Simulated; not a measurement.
The relaxed structure here is a generated cell of Sr: the first start was made by placing the elements on the sites of a structure type, and the end was not matched to a known phase here, so it may be hypothetical. Known forms of Sr include space group No. 225.

The end point of a relaxation of Sr. Space group Fmmm (No. 69). Calculation: r2SCAN (plane waves to 500 eV, PAW, scalar-relativistic).

Space group Fmmm (No. 69); a = 4.3674 Å, b = 7.0208 Å, c = 14.8793 Å, α = 90.00°, β = 90.00°, γ = 90.00°

```csv
atom,site,symmetry,x,y,z
Sr,8i,mm2,0.0000,0.0000,0.1317
```
(The calculation used a cell of 2 atoms; values per cell refer to that cell.)

| Item | Value |
|---|---|
| Volume per atom | 57.03 Å³ |
| Band gap | zero (metallic) |
| Density of states at the Fermi level | about 1.5 states/eV/atom (0.05 eV Fermi–Dirac broadening, 13×13×13 k-mesh) |
| Shortest distance | Sr–Sr 3.92 Å |
| k-mesh | 13×13×13 |

Band energies at high-symmetry points (eV from the Fermi level; labels of this space group; no spin-orbit coupling), from −5 eV up to 1.6 eV:

| point | energies |
|---|---|
| Γ | -3.67 -1.12 -0.24 |
| Y | -0.91 -0.21 0.10 0.44 |
| T | -0.22 -0.16 -0.14 0.04 |
| Z | -2.93 -2.68 0.79 |
| Σ0 | 0.08 0.10 0.29 0.44 0.79 |
| U0 | 0.08 0.10 0.29 0.44 0.79 |
| C0 | 0.08 0.14 0.15 0.50 0.74 |
| A0 | 0.08 0.14 0.15 0.50 0.74 |

No spin polarisation in the result.

The run could not lose the symmetry of its start, so the end can be a saddle point.
